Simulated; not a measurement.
# Computed properties of Li2ZrN2

Li2ZrN2:
```
CELL_PARAMETERS angstrom
      3.27890     0.00000     0.00000
     -1.63945     2.83961     0.00000
      0.00000     0.00000     5.42790
ATOMIC_POSITIONS crystal
  Li 0.66667 0.33333 0.38420
  Li 0.33333 0.66667 0.61580
  Zr 0.00000 0.00000 0.00000
  N  0.66667 0.33333 0.77698
  N  0.33333 0.66667 0.22302
```

Space group P-3m1 (No. 164); conventional cell a = 3.2789 Å, b = 3.2789 Å, c = 5.4279 Å, α = 90.00°, β = 90.00°, γ = 120.00°.

Method: the unnamed program at the r²SCAN level (PAW). The cell and atoms are relaxed at this level. Other levels are named where they apply.

### Cell and energy

```
Item                                                           Value
-----------------------------------------------------  -------------
Volume per atom                                             10.11 Å³
Density                                                   4.37 g/cm³
Formation energy from the elements (no fitted shifts)  -1.31 eV/atom
```

### Electronic structure

```
Property                                                                         Result
------------------------------------------------  -------------------------------------
Band gap                                                             2.12 eV (indirect)
Valence-band maximum                                                               at Γ
Conduction-band minimum                                     at L (3 equivalent valleys)
Smallest direct gap on the standard path                                        2.80 eV
Electron effective mass                            0.34, 1.5, 3.6 mₑ (principal values)
Electron effective mass with spin–orbit coupling   0.34, 1.5, 3.6 mₑ (principal values)
Hole effective mass, band 1 of 2 at the edge             0.64 along x, 2.5 along z (mₑ)
Hole effective mass, band 2 of 2 at the edge             0.26 along x, 2.5 along z (mₑ)
Hole effective mass with spin–orbit coupling      0.37, 0.37, 2.5 mₑ (principal values)
HSE06 gap on the r²SCAN cell                                                    2.77 eV
Gap with spin–orbit coupling                                                    2.11 eV
```

### Mechanics

```
Property                              Value
----------------------------------  -------
Bulk modulus (Birch–Murnaghan fit)  132 GPa
Pressure derivative B′                  6.3
```

### Charges

```
Property                               Value
-------------  -----------------------------
Bader charges  Li +0.85, Zr +2.30, N -2.00 e
```

The first step of the workflow began from a Materials Project structure, measured or hypothetical; the Crystallography Open Database copy checked does not list it. Its standing as an ambient phase is unchecked. The r²SCAN relaxation kept the symmetry of its start; whether a distortion lowers the energy is not shown. No spin polarisation was allowed. The references are the lowest solids computed at this level, not always the standard phases (solids in place of the gases). Spin–orbit coupling is left out wherever it is not named.

Potentials: the later of the program's two PAW sets.
